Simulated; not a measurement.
BAs (zinc blende, F-43m) at seven volumes, r²SCAN (plane waves, PAW), scaled uniformly. One row is withheld.

```
V (Å³/atom)  P (GPa)  gap on the k-mesh (eV)
-----------  -------  ----------------------
12.454         16.07                    1.27
12.864          9.88                    1.31
13.275          4.56                    1.34
13.685          0.00                    1.37
14.096         -3.93                    1.40
14.506         -7.29                    1.43
14.917             ?                       ?
```

Problem. Fit the shown pressures and predict the withheld one.

Solution. P = (3/2)B₀(x^(7/2) − x^(5/2))[1 + (3/4)(B′ − 4)(x − 1)] with x = (V₀/V)^(2/3). Least squares on the six rows gives V₀ = 13.685 Å³/atom, B₀ = 141 GPa, B′ = 4.05. At V = 14.917, x = 0.9442 and P = -10.21 GPa. The run itself gave -10.18 GPa.

Problem. Do the same for the gap.

Solution. A parabola in y = ln(V/V₀) gives E_g = 1.37 + (1.0)y + (0)y² eV; at y = 0.0862 that is 1.46 eV. The run gave 1.46 eV.

The cell was relaxed with r²SCAN under the symmetry of its start. Scalar-relativistic: spin–orbit coupling is off unless named, which matters more the heavier the elements.

Potentials: the later of the program's two PAW sets.
